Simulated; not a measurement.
# Lu$_{3}$InF: settings compared

Launch command:

```bash
dft run input.yaml --threads 1 --pin off --max-ram 2560MiB --backend cpu --events-out ev --progress --plain --runs-dir out
```

input.yaml:

```yaml
crystal:
  lattice:
    - [4.757183, 0.0, 0.0]
    - [0.0, 4.757183, 0.0]
    - [0.0, 0.0, 4.757183]
  atoms:
    - { symbol: Lu, position: [0.5, 0.5, 0.0] }
    - { symbol: Lu, position: [0.0, 0.5, 0.5] }
    - { symbol: Lu, position: [0.5, 0.0, 0.5] }
    - { symbol: In, position: [0.0, 0.0, 0.0] }
    - { symbol: F, position: [0.5, 0.5, 0.5] }
  symmetry: { tolerance: 0.0003 }
kpoints:
  mp_grid: { grid: [4, 4, 4], shift: [0, 0, 0] }
magnetization:
  spin_polarized: false
scf:
  occupations: { method: fermi_dirac }
hamiltonian:
  pseudopotentials: { kind: paw }
  xc: r2scan
basis:
  ecutwfc: 500
output:
  forces: true
  stress: true
  eigenvalues: true
```

Origin of the cell: a known structure type with other elements, at an estimated volume, so it need not be a known compound.

The smearing width isn't typed, so it takes its default of 0.1 eV.

Output of this run (shortened):

```
SCF iter   1: F=—  HF=-50654.843402 eV  Δρ=9.91e-3  dr2=8.24e-2  dr2_τ=6.88e-2
SCF iter   2: F=—  HF=-50654.925139 eV  Δρ=7.62e-3  dr2=4.21e-2  dr2_τ=9.10e-3  defer=5
SCF iter   3: F=—  HF=-50654.888064 eV  Δρ=4.17e-3  dr2=1.73e-2  dr2_τ=6.72e-4  defer=5
SCF iter   4: F=—  HF=-50654.888843 eV  Δρ=1.16e-3  dr2=2.25e-3  dr2_τ=9.97e-5  defer=5
SCF iter   5: F=—  HF=-50654.888476 eV  Δρ=7.16e-4  dr2=5.61e-4  dr2_τ=4.35e-5  defer=5
SCF iter   6: F=—  HF=-50654.888358 eV  Δρ=2.09e-4  dr2=8.84e-5  dr2_τ=2.92e-6  defer=5
SCF iter   7: F=—  HF=-50654.888340 eV  Δρ=5.95e-5  dr2=4.39e-6  dr2_τ=2.75e-7  defer=5
SCF iter   8: F=—  HF=-50654.888339 eV  Δρ=2.03e-5  dr2=3.15e-7  dr2_τ=8.35e-8  defer=5
SCF iter   9: F=—  HF=-50654.888339 eV  Δρ=7.16e-6  dr2=1.06e-7  dr2_τ=3.40e-9
SCF iter  10: F=-50654.888339 eV  HF=-50654.888339 eV  Δρ=2.06e-6  dr2=7.20e-9  dr2_τ=3.47e-10
SCF 1 converged in 10 iterations: F = -50654.888339 eV  dr2 = 7.20e-9
SCF converged after 10 iterations
Free energy (F): -50654.888339 eV
Harris-Foulkes:  -50654.888339 eV  (|F-HF|=3.14e-9)
Internal energy: -50654.744910 eV  (E = F + TS)
E sigma→0 (E₀):  -50654.816624 eV
Entropy (-TS):   -0.143430 eV (-28.686 meV/atom)
Fermi energy:    15.000026 eV
--- Per-component energies (eV) ---
  E_band       = 26.969359
  E_kinetic    = 1715.292071
  E_local      = -21842.311169  (includes V_loc(G=0)·N_el)
  E_nonlocal   = 2151.492783
  E_hartree    = 9168.212122
  E_xc         = -924.706700
  E_vxc        = -1101.122518  (∫ρ·V_xc dr)
  E_paw        = -26539.438044  (= ΣΔE_a)
  E_vpaw       = 703.407449  (= ΣTr[D̂ρ^β])
  E_aug_tail   = 0.001083  (compensation charges beyond the density's cutoff)
  E_vtau       = 63.784523  (kinetic-family band-sum trace: ∫τ·v_τ [+ j·A + Jᵃ·Aᵃ] dr)
  E_ewald      = -14386.253780
  E_core_change = 2.966723  (= ΣΔE_core)
  E_smearing   = -0.143430  (= −TS)
  Σ components = -50654.888339   (vs F -50654.888339, Δ=0.00e0)
--- Forces (eV/Å), atoms counted from 1 ---
  atom   1  Lu     0.000000     0.000000     0.000000
  atom   2  Lu     0.000000     0.000000     0.000000
  atom   3  Lu    -0.000000    -0.000000     0.000000
  atom   4  In    -0.000000     0.000000     0.000000
  atom   5  F      0.000000     0.000000    -0.000000
  max |Σ_I F_I| component: 0.0 eV/Å
--- Stress (GPa, compression-positive) ---
       -0.351031       0.000000       0.000000
        0.000000      -0.351031       0.000000
        0.000000       0.000000      -0.351031
  P = ⅓ Tr σ = -0.3510 GPa (-3.510 kbar)
```

The same input was run again with these changes:

1. `scf.eigensolver.kind` default → davidson; `basis.precision` default → f64
2. `scf.eigensolver.kind` default → davidson; `basis.precision` default → f64
3. `basis.ecutwfc` 500 → "450 eV"
4. `basis.ecutwfc` 500 → "520 ev"; `scf.max_iter` default → 50

| run | end | SCF iterations | P (GPa) | max force component (eV/Å) | gap on mesh (eV) | moment (μB) | ΔE(σ→0) (meV/atom) |
| --- | --- | --- | --- | --- | --- | --- | --- |
| base | converged | 10 | -0.35 | 0.000 | – | – | 0 |
| 1 | converged | 10 | -0.35 | 0.000 | – | – | 0.00 |
| 2 | converged | 10 | -0.35 | 0.000 | – | – | 0.00 |
| 3 | converged | 10 | -0.35 | 0.000 | – | – | 1.26 |
| 4 | input refused | 0 | – | – | – | – | – |

Energies are compared only where functional, datasets, charge and starting cell are the same.

Caveats of the base run: no moments, though an odd count or open d shells may carry them; no spin-orbit coupling, though heavy elements are present; the k mesh is coarse if the cell is a metal.

Run 3: the cutoff lies below the datasets' advice.

Time of the base run: 6.8 s on 1 thread of Intel(R) Xeon(R) 6975P-C (Granite Rapids) (shared host), peak memory 0.64 GiB, from the program's own first density.
